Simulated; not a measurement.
LaNiO3:
```cif
data_La6Ni6O18
_chemical_formula_sum 'La6 Ni6 O18'
_space_group_name_H-M_alt 'R-3c :H'
_space_group_IT_number 167
_space_group_name_Hall '-R 3 2"c'
_cell_length_a 5.40786
_cell_length_b 5.40786
_cell_length_c 12.94942
_cell_angle_alpha 90.000
_cell_angle_beta 90.000
_cell_angle_gamma 120.000
loop_
_atom_site_label
_atom_site_type_symbol
_atom_site_symmetry_multiplicity
_atom_site_Wyckoff_symbol
_atom_site_fract_x
_atom_site_fract_y
_atom_site_fract_z
_atom_site_occupancy
La1 La 6 a 0.00000 0.00000 0.25000 1
Ni1 Ni 6 b 0.00000 0.00000 0.00000 1
O1 O 18 e 0.54792 0.54792 0.25000 1
```
(The calculation used a cell of 10 atoms; values per cell refer to that cell.)

Relaxed with PBEsol.

Question: Decompose the optical modes at the zone centre into irreducible representations, and say which are infrared and Raman allowed.

Answer: Point group -3m: Γ_opt = A1g + 2A1u + 3A2g + 3A2u + 4Eg + 5Eu. Infrared: A2u, Eu. Raman: A1g, Eg.

Question: Assign frequencies (DFPT, PBEsol (plane waves, PAW)).

Answer: Eg 63, A2g 130, A2u 143, Eu 155, Eg 158, Eu 200, A1g 225, A2u 250, Eu 309, A1u 317, A2g 318, A1u 366, Eu 373, Eg 385, Eg 484, A2u 559, Eu 574, A2g 602 cm⁻¹.

The first step of the workflow began from a Materials Project structure, measured or hypothetical; the Crystallography Open Database files this formula in space group No. 167, but the cells were not matched. Whether it is the stable phase at ambient conditions was not checked. The PBEsol relaxation kept the symmetry of its start; of distortions, only those at the zone centre were tested. The workflow began spin-polarised and lost its moments. No Hubbard U is applied. The compound may be a true metal, but semilocal functionals without U, or a wrong spin order, can also close a gap. As this level gives no gap, phonon frequencies hold no LO–TO term and depend on the k-mesh and smearing (Fermi–Dirac, 0.1 eV here). Scalar-relativistic: spin–orbit coupling is off unless named, which matters more the heavier the elements.

Potentials: the earlier of the program's two PAW sets. The files were generated under PBE; for other functionals the program regenerates the frozen cores, and for LDA and PBEsol the local potential too.
